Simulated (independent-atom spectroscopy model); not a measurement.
**Angle-resolved photoemission from 8.1 nm InP on SiC**

Simulated: angle-resolved photoelectron peak ratio of a uniform film on a substrate, with effective attenuation lengths from TPP-2M inelastic mean free paths (nominal band gaps) corrected for elastic scattering by the single-scattering albedo, Dirac-Hartree-Slater cross sections, magic-angle geometry in the dipole approximation. Angles are from the surface normal. Film InP (4.31 g/cm³) on SiC (3.21 g/cm³), photon energy 1486.7 eV, peaks In 3d5/2 (film) and C 1s (substrate).

Attenuation lengths: 2.08 nm for the film peak in the film, 2.35 nm for the substrate peak in the film and 2.32 nm in the substrate.

The ratio is R = R∞·[1 − exp(−d/(L_f cos θ))]/exp(−d/(L_s cos θ)), with L_f and L_s the first two lengths and R∞ = 4.375 the ratio of the bulk signals, which holds the third.

| emission angle (°) | film/substrate ratio |
| --- | --- |
| 0 | 135 |
| 10 | 143 |
| 20 | 169 |
| 30 | 233 |
